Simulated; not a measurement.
An input:

Input:
```yaml
crystal:
  lattice:
    - [0.0, 1.9644186791, 1.9644186791]
    - [1.9644186791, 0.0, 1.9644186791]
    - [1.9644186791, 1.9644186791, 0.0]
  atoms:
    - { symbol: Pt, position: [0.0, 0.0, 0.0] }
kpoints:
  mp_grid: { grid: [18, 18, 18] }
hamiltonian:
  xc: r2scan
  dispersion: d4
  pseudopotentials: { kind: paw }
scf:
  occupations: { method: gaussian, width: 0.1 }
relax:
  f_tol: 0.01
  max_steps: 60
  cell: { stress_tol: 0.015 }
output: { eigenvalues: true }
```

Task: How many symmetry operations and irreducible k-points will the run report?

Result: 48 operations, 195 of 5832 k-points.

Task: With a cutoff of 500 eV, how many plane waves at Γ?

Result: 387.

It took very roughly 28 core-seconds on shared server cores.

Space group Fm-3m (fcc (Cu type)). The r²SCAN+D4 relaxation kept the symmetry of its start. The run is not spin-polarised. The pairwise dispersion correction was not fitted to metals. Spin–orbit coupling is left out wherever it is not named.

Potentials: the later of the program's two PAW sets.

The program is a plane-wave DFT code.
